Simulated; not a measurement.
Input file for the program:

Input:
```yaml
crystal:
  lattice:
    - [3.6769098466, 0.0, 0.0]
    - [-1.8384549233, 3.1842973346, 0.0]
    - [0.0, 0.0, 8.42362]
  atoms:
    - { symbol: Y, position: [0.2802, 0.0, 0.3333333333] }
    - { symbol: Y, position: [0.0, 0.2802, 0.6666666667] }
    - { symbol: Y, position: [0.7198, 0.7198, 0.0] }
    - { symbol: N, position: [0.5111, 0.0, 0.8333333333] }
    - { symbol: N, position: [0.0, 0.5111, 0.1666666667] }
    - { symbol: N, position: [0.4889, 0.4889, 0.5] }
kpoints:
  mp_grid: { grid: [8, 8, 3] }
hamiltonian:
  xc: r2scan
  pseudopotentials: { paw: { folder: ./paw }, kind: paw }
scf:
  occupations: { method: gaussian, width: 0.05 }
relax:
  f_tol: 0.02
  max_steps: 150
  cell: {}
output: { eigenvalues: true }
```

Output (shortened):

```
Pseudopotential: Y, paw, valence charge 11
Pseudopotential: N, paw, valence charge 5
Functional definition: r2SCAN
Crystal: 6 atoms, lattice volume = 98.627 Å³
Basis set: ecut = 500 eV, 2551 PW (Γ), exchange–correlation on 108×108×256 points (64 copies of the dense FFT grid, shifted against one another)
Bands: 30, of which v1, the nominal top of the filled ones, is band 24 counted from 1 (23 counted from 0)
Symmetry: 6 space group operations
Space group: P3121 (ITA 152), of the structure as read, at distance tolerance 4.6e-5 Å
k-points: 25 of 192 (time reversal used)
SCF 1 converged in 8 iterations: F = -12740.935408 eV  dr2 = 4.23e-8
relax step   1: F+E_penalty+E_count = -12740.93540783 eV  Δ(F+E_penalty+E_count) = +0.000e0 eV  max|allowed force component| = 4.465e0 eV/Å  Δτ_max = 0.0000 Å  P = +6.975 GPa  Ω = 98.627 Å³  (8 SCF iters, dr2 threshold 1.00e-7 eV, accepted)
Crystal: 6 atoms, lattice volume = 96.423 Å³
Basis set: ecut = 500 eV, 2491 PW (Γ), exchange–correlation on 108×108×256 points (64 copies of the dense FFT grid, shifted against one another)
SCF 2 converged in 7 iterations: F = -12743.486248 eV  dr2 = 2.88e-7
relax step   2: F+E_penalty+E_count = -12743.48624752 eV  Δ(F+E_penalty+E_count) = -2.551e0 eV  max|allowed force component| = 2.641e0 eV/Å  Δτ_max = 0.1921 Å  P = -3.059 GPa  Ω = 96.423 Å³  energy of the carried Pulay correction = +8.883e-4 eV  (7 SCF iters, …
Crystal: 6 atoms, lattice volume = 90.899 Å³
Basis set: ecut = 500 eV, 2287 PW (Γ), exchange–correlation on 108×108×256 points (64 copies of the dense FFT grid, shifted against one another)
SCF 3 converged in 7 iterations: F = -12744.856116 eV  dr2 = 6.40e-8
relax step   3: F+E_penalty+E_count = -12744.85611585 eV  Δ(F+E_penalty+E_count) = -1.370e0 eV  max|allowed force component| = 1.594e0 eV/Å  Δτ_max = 0.1970 Å  P = -1.825 GPa  Ω = 90.899 Å³  energy of the carried Pulay correction = +3.205e-3 eV  (7 SCF iters, …
Crystal: 6 atoms, lattice volume = 87.989 Å³
Basis set: ecut = 500 eV, 2227 PW (Γ), exchange–correlation on 108×108×256 points (64 copies of the dense FFT grid, shifted against one another)
SCF 4 converged in 7 iterations: F = -12745.455551 eV  dr2 = 3.28e-8
relax step   4: F+E_penalty+E_count = -12745.45555105 eV  Δ(F+E_penalty+E_count) = -5.994e-1 eV  max|allowed force component| = 3.704e-1 eV/Å  Δτ_max = 0.2000 Å  P = +0.237 GPa  Ω = 87.989 Å³  energy of the carried Pulay correction = +4.481e-3 eV  (7 SCF …
Crystal: 6 atoms, lattice volume = 88.044 Å³
SCF 5 converged in 6 iterations: F = -12745.493530 eV  dr2 = 8.83e-8
relax step   5: F+E_penalty+E_count = -12745.49353003 eV  Δ(F+E_penalty+E_count) = -3.798e-2 eV  max|allowed force component| = 2.838e-2 eV/Å  Δτ_max = 0.0640 Å  P = -0.055 GPa  Ω = 88.044 Å³  energy of the carried Pulay correction = +4.457e-3 eV  (6 SCF …
Crystal: 6 atoms, lattice volume = 88.016 Å³
SCF 6 converged in 4 iterations: F = -12745.493861 eV  dr2 = 1.74e-7
relax step   6: F+E_penalty+E_count = -12745.49386080 eV  Δ(F+E_penalty+E_count) = -3.308e-4 eV  max|allowed force component| = 1.431e-4 eV/Å  Δτ_max = 0.0058 Å  P = -0.002 GPa  Ω = 88.016 Å³  energy of the carried Pulay correction = +4.469e-3 eV  (4 SCF …
Crystal: 6 atoms, lattice volume = 88.016 Å³
SCF 7 converged in 6 iterations: F = -12745.489779 eV  dr2 = 6.73e-12
relax step   7: F+E_penalty+E_count = -12745.48977912 eV  Δ(F+E_penalty+E_count) = +4.082e-3 eV  max|allowed force component| = 5.963e-4 eV/Å  Δτ_max = 0.0000 Å  P = -0.005 GPa  Ω = 88.016 Å³  stress off target by 7.35e-3 GPa  SCF on the basis re-selected at …
SCF converged after 6 iterations
Free energy (F): -12745.489779 eV
Harris-Foulkes:  -12745.489779 eV  (|F-HF|=9.09e-12)
Internal energy: -12745.489779 eV  (E = F + TS)
E sigma→0 (E₀):  -12745.489779 eV
Fermi energy:    12.120046 eV
--- Per-component energies (eV) ---
  E_band       = -183.320007
  E_kinetic    = 1339.625373
  E_local      = -1744.504106  (includes V_loc(G=0)·N_el)
  E_nonlocal   = 179.247776
  E_hartree    = 549.907408
  E_xc         = -705.852962
  E_vxc        = -949.893723  (∫ρ·V_xc dr)
  E_paw        = -8881.351097  (= ΣΔE_a)
  E_vpaw       = -159.626979  (= ΣTr[D̂ρ^β])
  E_aug_tail   = 0.000005  (compensation charges beyond the density's cutoff)
  E_vtau       = 52.016830  (kinetic-family band-sum trace: ∫τ·v_τ [+ j·A + Jᵃ·Aᵃ] dr)
  E_ewald      = -3482.011624
  E_core_change = -0.550552  (= ΣΔE_core)
  E_smearing   =  0.000000  (= −TS)
  E_closure    =  0.000000  (closes the sum)
  Σ components = -12745.489779   (vs F -12745.489779, Δ=0.00e0)
--- Forces (eV/Å), atoms counted from 1 ---
  atom   1  Y      0.00059630     0.00000000     0.00000000
  atom   2  Y     -0.00029815     0.00051641     0.00000000
  atom   3  Y     -0.00029815    -0.00051641     0.00000000
  atom   4  N     -0.00005933     0.00000000     0.00000000
  atom   5  N      0.00002967    -0.00005139     0.00000000
  atom   6  N      0.00002967     0.00005139     0.00000000
  max |Σ_I F_I| component: 1.12e-19 eV/Å
--- Stress (GPa, compression-positive) ---
       -0.007351       0.000000       0.000000
        0.000000      -0.007351       0.000000
        0.000000       0.000000      -0.001328
  P = ⅓ Tr σ = -0.0053 GPa (-0.053 kbar)
--- Band table (eV; the first three rows and the last of 25) ---
  k-point 0: bands = ["-30.3793", "-30.2895", "-30.2895", "-10.2555", "-10.2555", "-9.4268", "-9.4267", "-9.4267", "-9.4267", "-9.3680", "-9.3679", "-9.3679", "-1.8261", "-0.5226", "-0.5226", "8.5645", "8.5645", "9.9619", "9.9620", "9.9620", "9.9622", …
  k-point 1: bands = ["-30.3654", "-30.3301", "-30.2628", "-10.4817", "-9.8828", "-9.5216", "-9.4437", "-9.4437", "-9.4005", "-9.4005", "-9.3772", "-9.3772", "-1.6149", "-1.0975", "-0.1444", "7.8704", "9.5921", "9.5921", "9.7600", "10.6375", "10.6375", …
  k-point 2: bands = ["-30.3637", "-30.2803", "-30.2798", "-10.2217", "-10.2193", "-9.5553", "-9.5293", "-9.4881", "-9.4828", "-9.4165", "-9.3889", "-9.3778", "-1.5932", "-0.6145", "-0.5526", "8.5837", "8.6667", "9.8059", "9.9860", "10.3063", "10.3091", …
  k-point 24: bands = ["-30.2396", "-30.2309", "-30.2262", "-10.2945", "-10.1217", "-10.1106", "-9.8761", "-9.8757", "-9.7333", "-9.6489", "-9.6165", "-9.5278", "-0.9236", "-0.7842", "-0.5487", "8.6694", "9.1855", "9.5450", "9.9182", "10.0095", "10.0734", …
--- Relaxed structure (6 steps of the walk, 6 accepted, 1 SCFs on fresh bases) ---
  F+E_penalty+E_count = -12745.48977912 eV   max|allowed force component| = 5.963e-4 eV/Å   (the final SCF, on the basis selected at the relaxed cell)
  cell:  # Å, volume = 88.0158 Å³
    - [3.4620762573182144, 0.0, 0.0]
    - [-1.7310381286591072, 2.998245988676525, 0.0]
    - [0.0, 0.0, 8.479240844092045]
  atoms:
    - { symbol: Y, position: [0.33329763395175127, 1.4527315709563172e-18, 0.33333333333333326] }
    - { symbol: Y, position: [-2.7755575615628914e-17, 0.33329763395175127, 0.6666666666666665] }
    - { symbol: Y, position: [0.6667023660482484, 0.6667023660482483, 0.0] }
    - { symbol: N, position: [0.33334349020171644, 1.4527315709563172e-18, 0.8333333333333331] }
    - { symbol: N, position: [5.551115123125783e-17, 0.33334349020171655, 0.16666666666666663] }
    - { symbol: N, position: [0.6666565097982835, 0.6666565097982834, 0.49999999999999994] }
```

Cost: roughly 70 core-seconds on shared cores.

The start is a hypothetical YN cell of space group P3121, which relaxed to rock salt (Fm-3m). The symmetry of the start was held in the r²SCAN relaxation. No spin polarisation was allowed. Spin–orbit coupling is left out wherever it is not named.

Potentials: the earlier of the program's two PAW sets. The files were generated under PBE; for other functionals the program regenerates the frozen cores, and for LDA and PBEsol the local potential too.

The program is a plane-wave DFT code.
